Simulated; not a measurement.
B$_{2}$O$_{3}$:
```
B2O3
1.0
    4.40490     0.00000     0.00000
   -2.20245     3.81476     0.00000
    0.00000     0.00000     8.89626
B O
6 9
Direct
  0.78403   0.59499   0.77608
  0.40501   0.18904   0.10941
  0.81096   0.21597   0.44275
  0.59499   0.78403   0.22392
  0.18904   0.40501   0.89059
  0.21597   0.81096   0.55725
  0.11971   0.53032   0.46251
  0.46968   0.58939   0.79585
  0.41061   0.88029   0.12918
  0.53032   0.11971   0.53749
  0.58939   0.46968   0.20415
  0.88029   0.41061   0.87082
  0.00000   0.81687   0.66667
  0.18313   0.18313   0.00000
  0.81687   0.00000   0.33333
```

Relaxed with PBE. Special points in fractions of this cell's reciprocal vectors: Γ (0.000, 0.000, 0.000); M (0.500, 0.000, 0.000); K (0.333, 0.333, 0.000); A (0.000, 0.000, 0.500); L (0.500, 0.000, 0.500); H (0.333, 0.333, 0.500).

Question: List the band energies nearest the valence-band maximum at these points for plane-wave PAW PBE.

Answer: In eV from the valence-band maximum; about four levels below and three above (degenerate sets whole), none deeper than 8.9 eV; points with the same levels are listed once.

| k | below | above |
|---|---|---|
| Γ | -0.41 -0.40 -0.31 -0.31 | 6.37 6.54 6.54 |
| M | -0.24 -0.17 -0.11 -0.01 | 6.81 7.82 8.37 |
| K | -0.33 -0.10 -0.10 -0.10 | 7.45 7.45 8.32 |
| A | -0.54 -0.54 -0.46 -0.21 -0.21 | 6.29 6.29 6.88 |
| L | -0.23 -0.12 -0.08 0.00 | 6.78 7.87 8.39 |
| H | -0.33 -0.21 -0.06 -0.06 | 7.25 7.93 7.93 |

Space group P3_121. The first step of the workflow began from a Materials Project structure, measured or hypothetical; the Crystallography Open Database files this formula in space group No. 152, but the cells were not matched. Whether it is the stable phase at ambient conditions was not checked. The cell was relaxed with PBE under the symmetry of its start; whether a distortion lowers the energy is not shown.

Potentials: the later of the program's two PAW sets.
